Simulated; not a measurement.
BP (CsCl type, Pm-3m) at seven volumes, PBEsol (plane waves, PAW), scaled uniformly. One row is withheld.

```json
[
 {"V (Å³/atom)": "8.864", "P (GPa)": "?"},
 {"V (Å³/atom)": "9.156", "P (GPa)": "10.04"},
 {"V (Å³/atom)": "9.449", "P (GPa)": "4.66"},
 {"V (Å³/atom)": "9.741", "P (GPa)": "0.00"},
 {"V (Å³/atom)": "10.033", "P (GPa)": "-4.12"},
 {"V (Å³/atom)": "10.325", "P (GPa)": "-7.68"},
 {"V (Å³/atom)": "10.618", "P (GPa)": "-10.64"}
]
```

Fit the shown pressures and predict the withheld one.

P = (3/2)B₀(x^(7/2) − x^(5/2))[1 + (3/4)(B′ − 4)(x − 1)] with x = (V₀/V)^(2/3). Least squares on the six rows gives V₀ = 9.738 Å³/atom, B₀ = 145 GPa, B′ = 3.75. At V = 8.864, x = 1.0647 and P = 16.26 GPa. The run itself gave 16.50 GPa.

The start of the workflow was typed in or built on a structure type; neither database checked (COD, Materials Project) lists it. It is not the phase usual at ambient conditions (space group No. 216). The cell was relaxed with PBEsol under the symmetry of its start. At this level the phase is dynamically unstable (imaginary phonons). The volume moved by 16 % from the start of the relaxation. Its formation energy is positive at this level, so the cell may be metastable or incomplete.

Potentials: the earlier of the program's two PAW sets. The files were generated under PBE; for other functionals the program regenerates the frozen cores, and for LDA and PBEsol the local potential too.
